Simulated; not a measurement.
# C, first-principles data

C:
```
CELL_PARAMETERS angstrom
      2.58223     0.00000     0.00000
      0.00000     2.58223     0.00000
      0.00000     0.00000     5.96897
ATOMIC_POSITIONS crystal
  C  0.00000 0.00000 0.75000
  C  0.00000 0.00000 0.25000
  C  0.50000 0.00000 0.88792
  C  0.50000 0.00000 0.11208
  C  0.00000 0.50000 0.38792
  C  0.00000 0.50000 0.61208
```

Space group P4_2/mmc (No. 131); conventional cell a = b = 2.582 Å, c = 5.969 Å, α = β = γ = 90.00°.

Method: PBEsol in a plane-wave PAW code. Geometry: relaxed at this level of theory. Other levels are named where they apply.

### Cell and energy

* **Volume per atom**: 6.63 Å³
* **Density**: 3.01 g/cm³

### Electronic structure

Electronic character: metallic (no gap)
Density of states at the Fermi level: 0.11 states/eV per atom (mean over ±0.08 eV)

### Mechanics

- Bulk modulus (Birch–Murnaghan fit) = 332 GPa
- Pressure derivative B′ = 3.7
- Elastic constants (relaxed ions, GPa) = C11 = 732, C12 = 51.9, C13 = 105, C33 = 1170, C44 = 77.1, C66 = 67.4
- Mechanical stability = stable (all eigenvalues of C positive)
- Hill bulk and shear moduli = 341 and 156 GPa
- Young's modulus = 405 GPa
- Poisson's ratio = 0.30
- Debye temperature from the elastic constants = 1270 K

### Phonons

* **Highest zone-centre frequency**: 1659 cm⁻¹
* **Zone-centre stability**: no imaginary mode at Γ

The start of the workflow was typed in or built on a structure type; neither database checked (COD, Materials Project) lists it. It is not the phase usual at ambient conditions (space group No. 194, 227). The PBEsol relaxation kept the symmetry of its start. As this level gives no gap, shear constants depend on the k-mesh and smearing (Fermi–Dirac, 0.1 eV here). As this level gives no gap, phonon frequencies hold no LO–TO term and depend on the k-mesh and smearing (Fermi–Dirac, 0.1 eV here).

Potentials: the earlier of the program's two PAW sets. The files were generated under PBE; for other functionals the program regenerates the frozen cores, and for LDA and PBEsol the local potential too.
